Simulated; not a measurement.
Input file for the program:

Input:
```yaml
crystal:
  lattice:
    - [5.1905533982, 0.0, 0.0]
    - [-2.5952766991, 4.4951511026, 0.0]
    - [0.0, 0.0, 14.0146927]
  atoms:
    - { symbol: Li, position: [0.6666666667, 0.3333333333, 0.5516173] }
    - { symbol: Li, position: [0.3333333333, 0.6666666667, 0.3849506] }
    - { symbol: Li, position: [0.3333333333, 0.6666666667, 0.8849506] }
    - { symbol: Li, position: [0.0, 0.0, 0.7182839] }
    - { symbol: Nb, position: [0.3333333333, 0.6666666667, 0.1661922] }
    - { symbol: Nb, position: [0.6666666667, 0.3333333333, 0.3328589] }
    - { symbol: Nb, position: [0.0, 0.0, 0.4995256] }
    - { symbol: Nb, position: [0.3333333333, 0.6666666667, 0.6661922] }
    - { symbol: Nb, position: [0.6666666667, 0.3333333333, 0.8328589] }
    - { symbol: Nb, position: [0.0, 0.0, 0.9995256] }
    - { symbol: O, position: [0.038675, 0.7141398, 0.1033968] }
    - { symbol: O, position: [0.6754648, 0.961325, 0.1033968] }
    - { symbol: O, position: [0.0087981, 0.3808065, 0.2700635] }
    - { symbol: O, position: [0.2858602, 0.3245352, 0.1033968] }
    - { symbol: O, position: [0.3720084, 0.9912019, 0.2700635] }
    - { symbol: O, position: [0.6191935, 0.6279916, 0.2700635] }
    - { symbol: O, position: [0.7053417, 0.0474732, 0.4367302] }
    - { symbol: O, position: [0.3421315, 0.2946583, 0.4367302] }
    - { symbol: O, position: [0.6754648, 0.7141398, 0.6033968] }
    - { symbol: O, position: [0.9525268, 0.6578685, 0.4367302] }
    - { symbol: O, position: [0.038675, 0.3245352, 0.6033968] }
    - { symbol: O, position: [0.2858602, 0.961325, 0.6033968] }
    - { symbol: O, position: [0.3720083, 0.3808065, 0.7700635] }
    - { symbol: O, position: [0.0087982, 0.6279917, 0.7700635] }
    - { symbol: O, position: [0.3421315, 0.0474732, 0.9367302] }
    - { symbol: O, position: [0.6191935, 0.9912018, 0.7700635] }
    - { symbol: O, position: [0.7053417, 0.6578685, 0.9367302] }
    - { symbol: O, position: [0.9525268, 0.2946583, 0.9367302] }
    - { symbol: Zn, position: [0.0, 0.0, 0.2182839] }
kpoints:
  mp_grid: { grid: [5, 5, 2] }
hamiltonian:
  xc: r2scan
  pseudopotentials: { kind: paw }
scf:
  occupations: { method: gaussian, width: 0.05 }
relax:
  f_tol: 0.02
  max_steps: 150
  cell: {}
output: { eigenvalues: true }
```

Output (shortened):

```
Pseudopotential: Li, paw, valence charge 3
Pseudopotential: Nb, paw, valence charge 13
Pseudopotential: O, paw, valence charge 6
Pseudopotential: Zn, paw, valence charge 12
Functional definition: r2SCAN
Crystal: 29 atoms, lattice volume = 326.995 Å³
Basis set: ecut = 500 eV, 8343 PW (Γ), exchange–correlation on 160×160×432 points (64 copies of the dense FFT grid, shifted against one another)
Bands: 134, of which v1, the nominal top of the filled ones, is band 105 counted from 1 (104 counted from 0)
Symmetry: 3 space group operations
Space group: P3 (ITA 143), of the structure as read, at distance tolerance 6.9e-5 Å
k-points: 10 of 50 (time reversal used)
SCF 1 converged in 10 iterations: F = -41793.864220 eV  dr2 = 8.03e-8
relax step   1: F+E_penalty+E_count = -41793.86422009 eV  Δ(F+E_penalty+E_count) = +0.000e0 eV  max|allowed force component| = 4.246e0 eV/Å  Δτ_max = 0.0000 Å  P = -3.976 GPa  Ω = 326.995 Å³  (10 SCF iters, dr2 threshold 1.00e-7 eV, accepted)
Crystal: 29 atoms, lattice volume = 323.630 Å³
Basis set: ecut = 500 eV, 8259 PW (Γ), exchange–correlation on 160×160×432 points (64 copies of the dense FFT grid, shifted against one another)
SCF 2 converged in 8 iterations: F = -41794.601871 eV  dr2 = 2.02e-6
relax step   2: F+E_penalty+E_count = -41794.60187141 eV  Δ(F+E_penalty+E_count) = -7.377e-1 eV  max|allowed force component| = 7.018e-1 eV/Å  Δτ_max = 0.1511 Å  P = -0.596 GPa  Ω = 323.630 Å³  energy of the carried Pulay correction = +1.953e-3 eV  (8 SCF …
Crystal: 29 atoms, lattice volume = 322.104 Å³
Basis set: ecut = 500 eV, 8175 PW (Γ), exchange–correlation on 160×160×432 points (64 copies of the dense FFT grid, shifted against one another)
SCF 3 converged in 8 iterations: F = -41794.714009 eV  dr2 = 7.82e-7
relax step   3: F+E_penalty+E_count = -41794.71400883 eV  Δ(F+E_penalty+E_count) = -1.121e-1 eV  max|allowed force component| = 3.736e-1 eV/Å  Δτ_max = 0.0644 Å  P = +0.034 GPa  Ω = 322.104 Å³  energy of the carried Pulay correction = +2.845e-3 eV  (8 SCF …
Crystal: 29 atoms, lattice volume = 321.577 Å³
Basis set: ecut = 500 eV, 8163 PW (Γ), exchange–correlation on 160×160×432 points (64 copies of the dense FFT grid, shifted against one another)
SCF 4 converged in 6 iterations: F = -41794.728509 eV  dr2 = 1.55e-6
relax step   4: F+E_penalty+E_count = -41794.72850946 eV  Δ(F+E_penalty+E_count) = -1.450e-2 eV  max|allowed force component| = 2.158e-1 eV/Å  Δτ_max = 0.0133 Å  P = +0.069 GPa  Ω = 321.577 Å³  energy of the carried Pulay correction = +3.153e-3 eV  (6 SCF …
Crystal: 29 atoms, lattice volume = 321.075 Å³
Basis set: ecut = 500 eV, 8127 PW (Γ), exchange–correlation on 160×160×432 points (64 copies of the dense FFT grid, shifted against one another)
SCF 5 converged in 6 iterations: F = -41794.735037 eV  dr2 = 1.06e-6
relax step   5: F+E_penalty+E_count = -41794.73503726 eV  Δ(F+E_penalty+E_count) = -6.528e-3 eV  max|allowed force component| = 9.128e-2 eV/Å  Δτ_max = 0.0113 Å  P = +0.037 GPa  Ω = 321.075 Å³  energy of the carried Pulay correction = +3.448e-3 eV  (6 SCF …
Crystal: 29 atoms, lattice volume = 320.780 Å³
SCF 6 converged in 6 iterations: F = -41794.737903 eV  dr2 = 4.04e-7
relax step   6: F+E_penalty+E_count = -41794.73790279 eV  Δ(F+E_penalty+E_count) = -2.866e-3 eV  max|allowed force component| = 5.211e-2 eV/Å  Δτ_max = 0.0102 Å  P = +0.032 GPa  Ω = 320.780 Å³  energy of the carried Pulay correction = +3.622e-3 eV  (6 SCF …
Crystal: 29 atoms, lattice volume = 320.585 Å³
SCF 7 converged in 8 iterations: F = -41794.736727 eV  dr2 = 4.80e-8
relax step   7: F+E_penalty+E_count = -41794.73672692 eV  Δ(F+E_penalty+E_count) = +1.176e-3 eV  max|allowed force component| = 1.672e-1 eV/Å  Δτ_max = 0.0233 Å  P = +0.383 GPa  Ω = 320.585 Å³  energy of the carried Pulay correction = +3.736e-3 eV  (8 SCF …
Crystal: 29 atoms, lattice volume = 320.909 Å³
SCF 8 converged in 10 iterations: F = -41794.739219 eV  dr2 = 2.37e-10
relax step   8: F+E_penalty+E_count = -41794.73921850 eV  Δ(F+E_penalty+E_count) = -1.316e-3 eV  max|allowed force component| = 7.988e-2 eV/Å  Δτ_max = 0.0116 Å  P = -0.062 GPa  Ω = 320.909 Å³  energy of the carried Pulay correction = +3.546e-3 eV  (10 SCF iters, accepted)
Crystal: 29 atoms, lattice volume = 320.846 Å³
SCF 9 converged in 6 iterations: F = -41794.739412 eV  dr2 = 2.82e-7
relax step   9: F+E_penalty+E_count = -41794.73941234 eV  Δ(F+E_penalty+E_count) = -1.938e-4 eV  max|allowed force component| = 7.948e-2 eV/Å  Δτ_max = 0.0099 Å  P = -0.045 GPa  Ω = 320.846 Å³  energy of the carried Pulay correction = +3.583e-3 eV  (6 SCF …
Crystal: 29 atoms, lattice volume = 320.684 Å³
SCF 10 converged in 5 iterations: F = -41794.739918 eV  dr2 = 3.20e-7
relax step  10: F+E_penalty+E_count = -41794.73991790 eV  Δ(F+E_penalty+E_count) = -5.056e-4 eV  max|allowed force component| = 1.166e-2 eV/Å  Δτ_max = 0.0030 Å  P = +0.054 GPa  Ω = 320.684 Å³  energy of the carried Pulay correction = +3.678e-3 eV  (5 SCF …
Crystal: 29 atoms, lattice volume = 320.791 Å³
SCF 11 converged in 6 iterations: F = -41794.739884 eV  dr2 = 6.78e-9
relax step  11: F+E_penalty+E_count = -41794.73988386 eV  Δ(F+E_penalty+E_count) = +3.405e-5 eV  max|allowed force component| = 9.071e-3 eV/Å  Δτ_max = 0.0017 Å  P = -0.021 GPa  Ω = 320.791 Å³  energy of the carried Pulay correction = +3.615e-3 eV  (6 SCF …
Crystal: 29 atoms, lattice volume = 320.791 Å³
SCF 12 converged in 6 iterations: F = -41794.736034 eV  dr2 = 1.42e-10
relax step  12: F+E_penalty+E_count = -41794.73603357 eV  Δ(F+E_penalty+E_count) = +3.850e-3 eV  max|allowed force component| = 8.842e-3 eV/Å  Δτ_max = 0.0000 Å  P = -0.012 GPa  Ω = 320.791 Å³  stress off target by 1.50e-2 GPa  SCF on the basis re-selected at …
SCF converged after 6 iterations
Free energy (F): -41794.736034 eV
Harris-Foulkes:  -41794.736034 eV  (|F-HF|=7.28e-12)
Internal energy: -41794.736034 eV  (E = F + TS)
E sigma→0 (E₀):  -41794.736034 eV
Fermi energy:    8.968521 eV
--- Per-component energies (eV) ---
  E_band       = -1567.125478
  E_kinetic    = 5755.072856
  E_local      = -14792.366584  (includes V_loc(G=0)·N_el)
  E_nonlocal   = 2026.284027
  E_hartree    = 5226.553154
  E_xc         = -2511.038128
  E_vxc        = -3443.368178  (∫ρ·V_xc dr)
  E_paw        = -23353.654129  (= ΣΔE_a)
  E_vpaw       = -1784.163093  (= ΣTr[D̂ρ^β])
  E_aug_tail   = 0.018024  (compensation charges beyond the density's cutoff)
  E_vtau       = 218.290659  (kinetic-family band-sum trace: ∫τ·v_τ [+ j·A + Jᵃ·Aᵃ] dr)
  E_ewald      = -14143.693114
  E_core_change = -1.912139  (= ΣΔE_core)
  E_smearing   =  0.000000  (= −TS)
  E_closure    = 0.000000  (closes the sum)
  Σ components = -41794.736034   (vs F -41794.736034, Δ=0.00e0)
--- Forces (eV/Å), atoms counted from 1 ---
  atom   1  Li     0.00000000     0.00000000     0.00228899
  atom   2  Li     0.00000000     0.00000000    -0.00135708
  atom   3  Li     0.00000000     0.00000000     0.00044132
  atom   4  Li     0.00000000     0.00000000     0.00032970
  atom   5  Nb     0.00000000     0.00000000    -0.00884140
  atom   6  Nb     0.00000000     0.00000000    -0.00089565
  atom   7  Nb     0.00000000     0.00000000     0.00376579
  atom   8  Nb     0.00000000     0.00000000     0.00570196
  atom   9  Nb     0.00000000     0.00000000     0.00337971
  atom  10  Nb     0.00000000     0.00000000    -0.00455602
  atom  11  O      0.00141160     0.00041816     0.00140797
  atom  12  O     -0.00034366    -0.00143156     0.00140797
  atom  13  O     -0.00192670     0.00060631     0.00302640
  atom  14  O     -0.00106794     0.00101340     0.00140797
  atom  15  O      0.00148843     0.00136542     0.00302640
  atom  16  O      0.00043827    -0.00197173     0.00302640
  atom  17  O     -0.00117531     0.00210163    -0.00068007
  atom  18  O      0.00240772    -0.00003296    -0.00068007
  atom  19  O      0.00245902     0.00054274    -0.00405930
  atom  20  O     -0.00123241    -0.00206867    -0.00068007
  atom  21  O     -0.00075948    -0.00240094    -0.00405930
  atom  22  O     -0.00169954     0.00185820    -0.00405930
  atom  23  O     -0.00231716     0.00148590    -0.00140736
  atom  24  O      0.00244541     0.00126376    -0.00140736
  atom  25  O     -0.00630413    -0.00080260     0.00219113
  atom  26  O     -0.00012825    -0.00274967    -0.00140736
  atom  27  O      0.00245699     0.00586083     0.00219113
  atom  28  O      0.00384714    -0.00505823     0.00219113
  atom  29  Zn     0.00000000     0.00000000    -0.00168014
  max |Σ_I F_I| component: 1.35e-5 eV/Å
--- Stress (GPa, compression-positive) ---
       -0.014959      -0.000002       0.000000
        0.000002      -0.014959       0.000000
        0.000000       0.000000      -0.006397
  P = ⅓ Tr σ = -0.0121 GPa (-0.121 kbar)
--- Band table (eV; the first three rows and the last of 10) ---
  k-point 0: bands = ["-49.2521", "-49.0774", "-48.9387", "-48.8709", "-48.7336", "-48.7042", "-36.9634", "-36.8486", "-36.7489", "-36.4704", "-24.7343", "-24.7343", "-24.6595", "-24.5509", "-24.5509", "-24.4836", "-24.4200", "-24.4200", "-24.3527", …
  k-point 1: bands = ["-49.2521", "-49.0775", "-48.9387", "-48.8709", "-48.7336", "-48.7042", "-36.9634", "-36.8486", "-36.7489", "-36.4704", "-24.7343", "-24.7343", "-24.6595", "-24.5510", "-24.5510", "-24.4837", "-24.4195", "-24.4195", "-24.3538", …
  k-point 2: bands = ["-49.2521", "-49.0774", "-48.9386", "-48.8709", "-48.7334", "-48.7044", "-36.9635", "-36.8486", "-36.7490", "-36.4705", "-24.7362", "-24.7356", "-24.6653", "-24.5518", "-24.5441", "-24.4948", "-24.4207", "-24.4084", "-24.3749", …
  k-point 9: bands = ["-49.2520", "-49.0774", "-48.9385", "-48.8709", "-48.7330", "-48.7048", "-36.9635", "-36.8487", "-36.7490", "-36.4705", "-24.7415", "-24.7368", "-24.6764", "-24.5491", "-24.5361", "-24.5120", "-24.4145", "-24.4057", "-24.3948", …
--- Relaxed structure (11 steps of the walk, 10 accepted, 1 SCFs on fresh bases) ---
  F+E_penalty+E_count = -41794.73603357 eV   max|allowed force component| = 8.842e-3 eV/Å   (the final SCF, on the basis selected at the relaxed cell)
  cell:  # Å, volume = 320.7912 Å³
    - [5.163413193952217, -4.081302065395667e-19, -1.0112405948394728e-17]
    - [-2.5817065969761086, 4.471646996198367, 5.056202974197368e-18]
    - [-2.7303882833113445e-17, 0.0, 13.893706051344209]
  atoms:
    - { symbol: Li, position: [0.6666666666666666, 0.33333333333333326, 0.5580930428804882] }
    - { symbol: Li, position: [0.33333333333333337, 0.6666666666666665, 0.3876850690283439] }
    - { symbol: Li, position: [0.3333333333333333, 0.6666666666666665, 0.8823897207116151] }
    - { symbol: Li, position: [1.601801753262687e-17, 9.795368703258055e-18, 0.7225059782946526] }
    - { symbol: Nb, position: [0.3333333333333333, 0.6666666666666665, 0.16303004282569342] }
    - { symbol: Nb, position: [0.6666666666666666, 0.33333333333333326, 0.33916383989526705] }
    - { symbol: Nb, position: [1.611971684355077e-17, 9.795368703258055e-18, 0.5040021263451023] }
    - { symbol: Nb, position: [0.3333333333333333, 0.6666666666666665, 0.6690300328411943] }
    - { symbol: Nb, position: [0.6666666666666666, 0.33333333333333326, 0.83634310174827] }
    - { symbol: Nb, position: [1.2157473440456677e-17, 9.795368703258058e-18, 0.9940887346006947] }
    - { symbol: O, position: [0.05654797721967403, 0.7399105864317818, 0.10465969855547774] }
    - { symbol: O, position: [0.6833626092121077, 0.9434520227803259, 0.10465969855547774] }
    - { symbol: O, position: [0.008191851682871872, 0.37048170174653444, 0.2729471219359727] }
    - { symbol: O, position: [0.2600894135682181, 0.31663739078789216, 0.10465969855547774] }
    - { symbol: O, position: [0.3622898500636626, 0.991808148317128, 0.2729471219359727] }
    - { symbol: O, position: [0.6295182982534653, 0.6377101499363372, 0.2729471219359727] }
    - { symbol: O, position: [0.704718708538873, 0.047191347841823016, 0.4369095455049599] }
    - { symbol: O, position: [0.34247263930294997, 0.2952812914611269, 0.4369095455049599] }
    - { symbol: O, position: [0.6760296478261993, 0.7138025298153396, 0.6023212332762868] }
    - { symbol: O, position: [0.9528086521581771, 0.6575273606970499, 0.4369095455049599] }
    - { symbol: O, position: [0.03777288198914017, 0.32397035217380044, 0.6023212332762868] }
    - { symbol: O, position: [0.2861974701846603, 0.9622271180108596, 0.6023212332762868] }
    - { symbol: O, position: [0.3743798830562316, 0.3817925262694762, 0.7674394076990259] }
    - { symbol: O, position: [0.007412643213244756, 0.6256201169437683, 0.7674394076990259] }
    - { symbol: O, position: [0.33389750144437247, 0.03460590800483175, 0.9299986255824061] }
    - { symbol: O, position: [0.6182074737305235, 0.9925873567867551, 0.7674394076990259] }
    - { symbol: O, position: [0.7007084065604592, 0.6661024985556274, 0.9299986255824061] }
    - { symbol: O, position: [0.965394091995168, 0.2992915934395406, 0.9299986255824061] }
    - { symbol: Zn, position: [1.3906930247824624e-17, 9.795368703258058e-18, 0.21722411316629117] }
```

Cost: around 13 core-minutes (rough) on shared cores.

The cell is a model of Zn-doped lithium niobate (LiNbO₃): one Zn sits on a Li site and another Li site is left empty, which balances the charge. Both repeat in every cell, so this is an ordered, hypothetical arrangement at high doping, not a known compound. The cell was relaxed with r²SCAN under the symmetry of its start; whether a distortion lowers the energy is not shown. The run is not spin-polarised. Scalar-relativistic: spin–orbit coupling is off unless named, which matters more the heavier the elements.

Potentials: the later of the program's two PAW sets.

The program is a plane-wave DFT code.
